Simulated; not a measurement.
V2OS2 as a free-standing sheet: computed properties

V2OS2:
```
CELL_PARAMETERS angstrom
      3.86659     0.00000     0.00000
      0.00000     3.86659     0.00000
      0.00000     0.00000    33.00000
ATOMIC_POSITIONS crystal
  O  0.00000 0.00000 0.50000
  V  0.50000 0.00000 0.50000
  V  0.00000 0.50000 0.50000
  S  0.50000 0.50000 0.54737
  S  0.50000 0.50000 0.45263
```
The run is spin-polarised; directions of the spins, atom by atom: 0 ↑ ↓ 0 0.
The layer is periodic in x and y and isolated along z.

Method: plane-wave PAW r²SCAN+D4. Lattice and atoms are relaxed at this level; other levels are named.

**Structure**

| Item | Result |
|---|---|
| In-plane lattice | a = 3.867 Å |
| Distance between the outermost nuclei | 3.13 Å |

**Electronic structure**

| Quantity | Value |
|---|---|
| Electronic character | metallic |
| Work function | 6.22 eV |

**Magnetism**

| Quantity | Result |
|---|---|
| Magnetic order | antiferromagnetic |
| Net moment | 0.00 μB per atom |

**Charges**

| Quantity | Result |
|---|---|
| Bader charges | O -1.27, V +1.60, S -0.97 e |

Space group P4/mmm (V2Se2O-type). The layer was typed in or built on a layer type; whether it exists free-standing was not checked. The cell was relaxed with r²SCAN+D4 under the symmetry of its start, as lowered by the spin order; whether a distortion lowers the energy is not shown. Magnetic state: antiferromagnetic, chosen from 5 collinear starts compared on coarse meshes (ties went to the first, and starts can fall back to one state), not a proven ground state. Other orbital occupations within this spin state were not tried. No Hubbard U is applied. The compound may be a true metal, but semilocal functionals without U, or a wrong spin order, can also close a gap.

Potentials: the later of the program's two PAW sets.
